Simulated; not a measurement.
Mo₂Cl₂N:
```
CELL_PARAMETERS angstrom
      3.12221     0.00000     0.00000
     -1.56111     2.70392     0.00000
      0.00000     0.00000    38.00000
ATOMIC_POSITIONS crystal
  Cl 0.00000 0.00000 0.42170
  Mo 0.66667 0.33333 0.47043
  N  0.00000 0.00000 0.50000
  Mo 0.33333 0.66667 0.52957
  Cl 0.00000 0.00000 0.57830
```
The layer is periodic in x and y and isolated along z.

In-plane strain on the r²SCAN+D4-relaxed layer, atoms relaxed; the unnamed program at the r²SCAN+D4 level (PAW). Strained cells keep their symmetry and size, so buckling under compression is not allowed; words on stability below refer to the unstrained layer.

| strain x / y (%) | ΔE (meV/atom) | tension xx (N/m) | tension yy (N/m) | thickness (Å) | work function (eV) |
|---|---|---|---|---|---|
| -4 / -4 | (withheld) | (withheld) | (withheld) | (withheld) | (withheld) |
| -2 / -2 | 13.0 | -6.50 | -6.50 | 6.03 | 4.52 |
| -1 / 0 | (withheld) | (withheld) | (withheld) | (withheld) | (withheld) |
| 0 / 0 | 0.0 | 0.00 | 0.00 | 5.95 | 4.72 |
| 1 / 0 | 0.8 | 1.60 | 1.16 | 5.93 | 4.77 |
| 2 / 2 | 11.2 | 4.84 | 4.84 | 5.88 | 4.97 |
| 4 / 4 | 22.1 | 0.07 | 0.07 | 5.74 | 5.55 |

Some entries are withheld; supply them.


- -1 / 0, ΔE (meV/atom): 1.0
- -1 / 0, tension xx (N/m): -1.93
- -1 / 0, tension yy (N/m): -1.11
- -1 / 0, thickness (Å): 5.97
- -1 / 0, work function (eV): 4.66
- -4 / -4, ΔE (meV/atom): 54.7
- -4 / -4, tension xx (N/m): -14.03
- -4 / -4, tension yy (N/m): -14.03
- -4 / -4, thickness (Å): 6.12
- -4 / -4, work function (eV): 4.31

Space group P-3m1 (M2XT2 MXene (hcp sites)-type). The layer was typed in or built on a layer type; whether it exists free-standing was not checked. The cell was relaxed with r²SCAN+D4 under the symmetry of its start; its stability against distortions is not shown here. The workflow began spin-polarised and lost its moments; the strained cells were run without spin polarisation, so moments that strain might bring back are not covered.

Potentials: the later of the program's two PAW sets.
